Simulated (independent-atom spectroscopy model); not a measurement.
**Electron-excited X-ray lines of Li₃TiV₂O₆**

Material: Li₃TiV₂O₆, density 3.9 g/cm³ (from a DFT-relaxed cell). Simulated for a thin foil from relativistic binary-encounter-Bethe cross sections with tabulated yields, Coster-Kronig feeding and branching; no absorption or detector response. Only a fixed set of main lines is modelled (Kα, Kβ; from Sc Lℓ, Lη, Lα, Lβ1-4,6,15, Lγ1-3; from Gd Mα and Mβ, which are rough), and Siegbahn partners within 80 eV are merged at their weighted mean. Lines under 0.5 % are left out.

Conditions: 60 keV beam, spectrum up to 20 keV.

| energy (keV) | assignment | relative intensity |
| --- | --- | --- |
| 0.395 | Ti Lℓ | 3.0 |
| 0.401 | Ti Lη | 1.1 |
| 0.446 | V Lℓ | 6.4 |
| 0.452 | Ti Lα1,2 | 7.4 |
| 0.454 | V Lη | 2.1 |
| 0.458 | Ti Lβ1 | 2.7 |
| 0.511 | V Lα1,2 | 25.3 |
| 0.518 | V Lβ1 | 8.8 |
| 0.525 | O Kα1,2 | 100.0 |
| 0.529 | Ti Lβ3,4 | 1.0 |
| 0.590 | V Lβ3,4 | 2.2 |
| 4.509 | Ti Kα1,2 | 27.5 |
| 4.932 | Ti Kβ1,3 | 3.6 |
| 4.950 | V Kα1,2 | 54.3 |
| 5.427 | V Kβ1,3 | 7.2 |

Question: How do the shares of the listed intensity compare with the atomic fractions?

Answer: V: 42.1 % of the intensity, 16.7 % of the atoms; O: 39.6 % of the intensity, 50.0 % of the atoms; Ti: 18.4 % of the intensity, 8.3 % of the atoms. Ionisation cross sections and fluorescence yields differ from line to line. No peak is listed for Li (not excited, outside the range or under the cut).
